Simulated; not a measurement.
A structure of CdTe relaxed with PBEsol (plane waves to 420 eV, PAW, scalar-relativistic); single points at other levels follow on the same geometry (PAW; PBEsol+SOC at 420 eV on a 8×8×3 k-mesh; spin-orbit coupling only where +SOC is written). Space group P6₃mc (No. 186).

```
CdTe
1.0
    4.58539     0.00000     0.00000
   -2.29269     3.97106     0.00000
    0.00000     0.00000    15.00956
Cd Te
4 4
Direct
  0.00000   0.00000   0.00003
  0.00000   0.00000   0.50003
  0.66667   0.33333   0.75015
  0.33333   0.66667   0.25015
  0.00000   0.00000   0.81292
  0.00000   0.00000   0.31292
  0.66667   0.33333   0.56253
  0.33333   0.66667   0.06253
```

```tsv
level	gap (eV)	kind	conduction minimum
PBEsol	0.67	direct	Γ
PBEsol+SOC	0.40	direct	Γ
```

The shift from spin-orbit coupling is approximate. No spin polarisation in the result.

The run could not lose the symmetry of its start.

The first start was generated by placing the elements on the sites of a structure type. Materials Project lists a structure of CdTe in the same space group, P6₃mc (No. 186); the sites were not compared with it, nor with measured phases. Known forms of CdTe include space group No. 216.
